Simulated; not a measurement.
MgIn2O4 (as a normal spinel, Fd-3m, with all In on the octahedral sites; the real compound is largely inverse) at seven volumes, the unnamed program at the PBEsol level (PAW), atoms relaxed in a fixed cubic cell at each. One row is withheld.

```tsv
V (Å³/atom)	P (GPa)	gap on the k-mesh (eV)
11.653	16.42	2.39
12.037	?	?
12.422	4.59	2.07
12.806	0.00	1.92
13.190	-3.89	1.78
13.574	-7.19	1.64
13.958	-9.99	1.51
```

Question: Fit the shown pressures and predict the withheld one.

Answer: Third-order Birch–Murnaghan: P = (3/2)B₀(x^(7/2) − x^(5/2))[1 + (3/4)(B′ − 4)(x − 1)] with x = (V₀/V)^(2/3). Least squares on the six rows gives V₀ = 12.806 Å³/atom, B₀ = 140.7 GPa, B′ = 4.49. At V = 12.037, x = 1.0421 and P = 10.02 GPa. The run itself gave 10.01 GPa.

Question: Do the same for the gap.

Answer: A parabola in y = ln(V/V₀) gives E_g = 1.92 + (-4.9)y + (1)y² eV; at y = -0.0619 that is 2.23 eV. The run gave 2.23 eV.

A made-up cell: these elements were put on the sites of a structure type; the Crystallography Open Database copy checked does not list it. Its standing as an ambient phase is unchecked. The cell was relaxed with PBEsol under the symmetry of its start; its stability against distortions is not shown here. Scalar-relativistic: spin–orbit coupling is off unless named, which matters more the heavier the elements.

Potentials: the earlier of the program's two PAW sets. The files were generated under PBE; for other functionals the program regenerates the frozen cores, and for LDA and PBEsol the local potential too.
